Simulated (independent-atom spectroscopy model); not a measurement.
# LaRh₃: neutron scattering length density

Material: LaRh₃, density 10.292 g/cm³ (from a cell in the Crystallography Open Database). Computed from tabulated neutron scattering lengths and cross sections; absorption goes as the wavelength, and magnetic scattering is left out. The compound holds a resonant absorber, so the scattering length and the 1/v rule are uncertain.

Wavelength 6 Å.

```
Scattering length density                                : 3.59 × 10⁻⁶ Å⁻²
Absorption coefficient                                   : 20.5 cm⁻¹
Incoherent coefficient                                   : 0.0281 cm⁻¹
N × coherent cross section (no crystal structure)        : 0.298 cm⁻¹
1/e length, absorption and incoherent                    : 0.487 mm
X-ray scattering length density at Cu Kα (rₑNΣf₁, Henke) : 74.5 × 10⁻⁶ Å⁻²
```
